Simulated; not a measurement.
Co (hcp, Mg type)

```xyz
2
Lattice="2.4573 0.0000 0.0000 -1.2286 2.1281 0.0000 0.0000 0.0000 3.9686" Properties=species:S:1:pos:R:3 pbc="T T T"
Co     1.2286     0.7094     0.9922
Co     0.0000     1.4187     2.9765
```

The volume is varied about the relaxed value V₀ at fixed cell shape. Symmetry pins the atoms to their sites.

These are PBEsol (plane waves to 420 eV, PAW, scalar-relativistic) values and carry that method's errors. k mesh 22×22×12 (Γ-centred), Fermi-Dirac smearing 0.05 eV. The energy includes the smearing's −TS. Compression counts positive. With the shape held, the modulus is that of even scaling; a crystal free to change shape is softer. Co was relaxed with its symmetry unable to fall. Relaxed Co ends ferromagnetic. The relaxation of Co began in P-3m1 and ended in this group. The magnetic order is the one the run started from; other orders were not tried. ΔE is measured from the relaxed starting cell.

The scan covers V/V₀ from 0.940 to 1.060 in 13 points.

Task: What is ΔE at V/V₀ = 1.060?

Result: 26 meV/atom.

Task: What pressure does the cell carry at V/V₀ = 0.940?

Result: 17.4 GPa.

Task: What is ΔE at V/V₀ = 0.940?

Result: 32 meV/atom.

(A scan under strain: stresses follow from slopes of the energy per volume, elastic moduli from its curvatures.)
